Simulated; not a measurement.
AgRh (L1₀ or tetragonal B2, P4/mmm) at seven volumes, plane-wave PAW PBE, shape and atoms relaxed at each. One row is withheld.

| V (Å³/atom) | P (GPa) |
|---|---|
| 14.415 | 18.59 |
| 14.890 | 11.16 |
| 15.365 | ? |
| 15.840 | 0.00 |
| 16.316 | -4.14 |
| 16.791 | -7.52 |
| 17.266 | -10.28 |

### Question
Fit the shown pressures and predict the withheld one.

### Answer
Third-order Birch–Murnaghan: P = (3/2)B₀(x^(7/2) − x^(5/2))[1 + (3/4)(B′ − 4)(x − 1)] with x = (V₀/V)^(2/3). Least squares on the six rows gives V₀ = 15.840 Å³/atom, B₀ = 151.7 GPa, B′ = 5.57. At V = 15.365, x = 1.0205 and P = 5.03 GPa. The run itself gave 5.04 GPa.

The start of the workflow was typed in or built on a structure type; neither database checked (COD, Materials Project) lists it. Its standing as an ambient phase is unchecked. The cell was relaxed with PBE under the symmetry of its start; its stability against distortions is not shown here. The run is not spin-polarised. Its formation energy is positive at this level, so at zero temperature and pressure it is unstable against separation into silver and rhodium, and metastable at best.

Potentials: the earlier of the program's two PAW sets.
